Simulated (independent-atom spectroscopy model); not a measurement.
## X-ray reflectivity of GaAs / Si

Model calculation of the specular X-ray reflectivity by Parratt recursion with Névot-Croce roughness and Henke factors; no beam divergence or background; θ is the grazing angle of incidence, not 2θ. Photon energy 6930.3 eV; layers from the top.

```tsv
layer	density (g/cm³)	thickness (nm)	roughness of its top (nm)
GaAs	4.69	5.16	0.13
Si	2.33	substrate	0.35
```

(θ (°), log₁₀ R): (0.100, -0.01), (0.150, -0.02), (0.200, -0.03), (0.250, -0.07), (0.300, -0.53), (0.350, -0.79), (0.400, -1.00), (0.450, -1.19), (0.500, -1.37), (0.550, -1.55), (0.600, -1.73), (0.650, -1.91), (0.700, -2.10), (0.750, -2.30), (0.800, -2.51), (0.850, -2.73), (0.900, -2.97), (0.950, -3.21), (1.000, -3.42), (1.050, -3.56), (1.100, -3.60), (1.150, -3.57), (1.200, -3.52), (1.250, -3.48), (1.300, -3.45), (1.350, -3.44), (1.400, -3.46), (1.450, -3.49), (1.500, -3.53), (1.550, -3.59), (1.600, -3.67), (1.650, -3.76), (1.700, -3.87), (1.750, -3.99), (1.800, -4.13), (1.850, -4.27), (1.900, -4.42), (1.950, -4.54), (2.000, -4.63), (2.050, -4.66), (2.100, -4.65), (2.150, -4.61), (2.200, -4.56), (2.250, -4.52), (2.300, -4.50), (2.350, -4.49), (2.400, -4.49), (2.450, -4.51), (2.500, -4.54), (2.550, -4.58), (2.600, -4.64), (2.650, -4.71), (2.700, -4.80), (2.750, -4.89), (2.800, -4.98), (2.850, -5.08), (2.900, -5.17), (2.950, -5.24), (3.000, -5.28), (3.050, -5.30)

The reflectivity stays below one half from 0.3° on. Away from its ends the grid shows 2 minima deeper than 0.02 in log₁₀ R, and log₁₀ R is -5.3 at 3.05°.
